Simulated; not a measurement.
# ThRu3 (AuCu3-type structure)

Level of theory: DFT, PBEsol, scalar-relativistic, no spin polarisation; plane waves to 420 eV with PAW datasets, Γ-centred 8×8×8 mesh, 0.05 eV Gaussian smearing; PAW files: the program's generated set soft_2.

```
Th Ru
1.0
     4.05892    0.00000    0.00000
     0.00000    4.05892    0.00000
     0.00000    0.00000    4.05892
Th Ru
1 3
Direct
  0.00000 0.00000 0.00000
  0.00000 0.50000 0.50000
  0.50000 0.50000 0.00000
  0.50000 0.00000 0.50000
```

The structure was built from a prototype; whether the compound forms in it isn't claimed.

The cell has space group Pm-3m (read at 0.01 Å). In it the stress is 0.09, 0.09, 0.09, 0.00, 0.00, 0.00 GPa and the largest force component 0.000 eV/Å. Each change below starts from this cell, without further relaxation. Stress is in GPa, positive in compression, in the order xx, yy, zz, yz, xz, xy; energies are counted from the cell above and are free energies with the smearing's entropy, which match forces and stress in a metal.

What happens when atom 1 (Th) is moved by 0.08 Å along z?

The energy changes by 30.3 meV per cell, and the force on it along the shift is -0.757 eV/Å (−F/u = 9.47 eV/Å²). Stress: 0.31, 0.31, 0.20, 0.00, 0.00, 0.00.
```
atom  Fx (eV/Å)     Fy      Fz
 Th1      0.000  0.000  -0.757
 Ru2      0.000  0.000   0.413
 Ru3      0.000  0.000  -0.068
 Ru4      0.000  0.000   0.413
```
In a harmonic crystal the energy would rise by −½F·u = ½ × 9.47 × 0.08² eV = 30.3 meV, which matches.

What stress follows from an engineering strain of 3 % in xx, atoms carried along?

-7.57, -4.31, -4.31, 0.00, 0.00, 0.00 GPa; the energy changes by 48.2 meV per cell.
The change of the stress over the strain gives a clamped-atom stiffness of about 255 GPa for this component, a secant value that lies under the elastic constant in tension and over it in compression, by several per cent for each per cent of strain.
In a harmonic crystal the energy would rise by V(½Cε² − σ₀ε), with σ₀ the stress of the unstrained cell, = 46.8 meV, which matches.

For elements this heavy, spin–orbit coupling would shift levels and gaps; it isn't included here.

Run times: 3 timed runs behind this (PBEsol single point; inputs of 4 atoms) needed 3.6 to 7.2 s of wall time each, on 4 threads (processor not recorded). The program was a development build.
